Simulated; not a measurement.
Given:

Starting cell, MoSe$_{2}$ (2H-MoS2 type, space group P6_3/mmc):

```
CELL_PARAMETERS angstrom
      3.22765     0.00000     0.00000
     -1.61383     2.79523     0.00000
      0.00000     0.00000    12.34574
ATOMIC_POSITIONS crystal
  Mo 0.33333 0.66667 0.25000
  Mo 0.66667 0.33333 0.75000
  Se 0.33333 0.66667 0.61469
  Se 0.66667 0.33333 0.11469
  Se 0.66667 0.33333 0.38531
  Se 0.33333 0.66667 0.88531
```

Scan: atom 6 (Se, nearest neighbour Mo at 2.503 Å; its periodic images, 3.2 Å or more away, move with it) is displaced along Cartesian [110], direction (0.707, 0.707, 0.000) in Cartesian axes, by s. The other atoms stay.

Level of theory: PBEsol-D3(BJ) (plane waves to 420 eV, PAW, scalar-relativistic). k mesh 9×9×3 (Γ-centred), Fermi-Dirac smearing 0.05 eV. E stands for the smeared free energy. MoSe2 is run without spin polarisation. MoSe2 was relaxed with its symmetry unable to fall. The PAW data are the program's earlier set. ΔE is measured from the undisplaced structure.

The scan covers s from -0.500 to 0.500 Å in 11 points.

### Question
Is this a single well or a double well?

### Answer
A single well with its minimum at or next to zero displacement.

### Question
Is the energy the same for displacements of ±0.500 Å, and if not, which side lies higher?

### Answer
Not even: the negative side lies higher at ±0.500 Å. With its periodic images moving along, the atom's site symmetry in this cell is 3m..

### Question
What is the energy change at s = 0.500 Å?

### Answer
915 meV/cell.

### Question
What is the force constant k = d²E/ds² of this move at s = 0?

### Answer
8.97 eV/Å².

(For displaced atoms, the force is minus the slope of the energy, and its curvature is a force constant, which sets phonon frequencies.)
